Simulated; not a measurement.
Computed properties of MgO

MgO:
```xyz
8
Lattice="5.4985 0.0000 0.0000 0.0000 5.4985 0.0000 0.0000 0.0000 3.2667" Properties=species:S:1:pos:R:3 pbc="T T T"
Mg     1.7644     3.7340     0.0000
Mg     3.7340     1.7644     0.0000
Mg     4.5137     4.5137     1.6333
Mg     0.9848     0.9848     1.6333
O      1.7394     1.7394     0.0000
O      3.7591     3.7591     0.0000
O      1.0098     4.4886     1.6333
O      4.4886     1.0098     1.6333
```

Space group P4_2/mnm (No. 136); conventional cell a = 5.498 Å, b = 5.498 Å, c = 3.267 Å, α = 90.00°, β = 90.00°, γ = 90.00°.

Method: r²SCAN (plane waves, PAW). Geometry: relaxed at this level of theory. Other levels are named where they apply.

**Cell and energy**

```json
{
 "volume_per_atom": "12.35 Å³",
 "density": "2.71 g/cm³",
 "Formation energy from the elements (no fitted shifts)": "-2.81 eV/atom"
}
```

**Electronic structure**

```json
{
  "band_gap": "4.16 eV (smallest direct gap 4.17 eV)",
  "valence_band_maximum": "on the M–Γ line, 84 % of the way from M",
  "conduction_band_minimum": "at Γ",
  "electron_effective_mass": "0.38 mₑ (isotropic)",
  "Weight of the conduction-edge state by species (Voronoi cells)": "Mg 51 %, O 49 %",
  "hole_effective_mass": "0.89, 3.1, 7.9 mₑ (principal values)",
  "Weight of the valence-edge state by species (Voronoi cells)": "O 93 %, Mg 7 %",
  "HSE06 gap on the r²SCAN cell": "5.12 eV"
}
```

**Mechanics**

```json
{
  "Bulk modulus (Birch–Murnaghan fit)": "111 GPa",
  "Pressure derivative B′": "2.4",
  "Elastic constants (relaxed ions, GPa)": "C11 = 132, C12 = 100, C13 = 99.1, C33 = 219, C44 = 48.6, C66 = 72.2",
  "mechanical_stability": "stable (all eigenvalues of C positive)",
  "hill_bulk_and_shear_moduli": "117 and 40.6 GPa",
  "Young's modulus": "109 GPa",
  "Poisson's ratio": "0.34",
  "debye_temperature_from_the_elastic_constants": "560 K"
}
```

**Charges**

```json
{
 "bader_charges": "Mg +1.73, O -1.73 e"
}
```

The start of the workflow was typed in or built on a structure type; neither database checked (COD, Materials Project) lists it. It is not the phase usual at ambient conditions (space group No. 225). The cell was relaxed with r²SCAN under the symmetry of its start; whether a distortion lowers the energy is not shown. The references are the lowest solids computed at this level, not always the standard phases (solids in place of the gases).

Potentials: the later of the program's two PAW sets.
